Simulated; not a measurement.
One crystal and one scan (energy over volume and axial ratio) at two levels, r2SCAN (plane waves to 500 eV, PAW, scalar-relativistic) and PBE (plane waves to 420 eV, PAW, scalar-relativistic), each from its own relaxed cell and on its own mesh. The cell shown is that of r2SCAN.

Mg2Si (antifluorite type, space group Fm-3m)

```
CELL_PARAMETERS angstrom
      0.00000     3.16984     3.16984
      3.16984     0.00000     3.16984
      3.16984     3.16984     0.00000
ATOMIC_POSITIONS crystal
  Si 0.00000 0.00000 0.00000
  Mg 0.25000 0.25000 0.25000
  Mg 0.75000 0.75000 0.75000
```

Two coordinates are scanned: the volume, and the ratio of the stretch along z (the conventional c axis) to the stretch across it. Atoms keep their fractional coordinates.

E stands for the smeared free energy. Mg2Si was relaxed with its symmetry unable to fall. The PAW data are the program's earlier set. As the smearing reaches across the gap at some points, the response to shear is sensitive to the k mesh, so small differences along c/a are uncertain. Percentages come from the unrounded values. Both scans cover V/V₀ from 0.960 to 1.040 and (c/a)/(c/a)₀ from 0.920 to 1.080.

Results of r2SCAN:

```
Quantity                                                     Value
-----------------------------------------------------------  -----
Lattice constant a (Å)                                       6.340
Band gap of the relaxed cell, no spin-orbit coupling (eV)     0.45
Shear modulus C′ = (C11 − C12)/2 (fit, atoms clamped) (GPa)     52
```

Task: Estimate the PBE values.

Result: 
```csv
quantity,PBE,r2SCAN − PBE
Lattice constant a (Å),6.364,-0.024 (-0.4 %)
"Band gap of the relaxed cell, no spin-orbit coupling (eV)",0.22,+0.23 (+104 %)
"Shear modulus C′ = (C11 − C12)/2 (fit, atoms clamped) (GPa)",46,+6 (+14 %)
```

r2SCAN gives the higher value for: band gap of the relaxed cell, no spin-orbit coupling; shear modulus C′. r2SCAN gives the lower value for: lattice constant a.

(A scan under strain: stresses follow from slopes of the energy per volume, elastic moduli from its curvatures.)
